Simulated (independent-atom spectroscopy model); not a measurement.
Calculated by the mixture rule from the Elam, Ravel and Sieber tables (narrow beam).

Problem. What fraction of a narrow beam of 661.7 keV photons passes 13 mm of Th₆Cd₂₃ (density 9.558 g/cm³)?

Solution. The formula mass is 3977 g/mol (xraylib weights).

```tsv
element	atoms	mass fraction	μ/ρ (cm²/g)	product
Th	6	0.3500	0.1252	0.04383
Cd	23	0.6500	0.07537	0.04899
```

The sum is μ/ρ = 0.09282 cm²/g, so μ = 0.8872 cm⁻¹ and the transmission is exp(−μt) = 0.316.
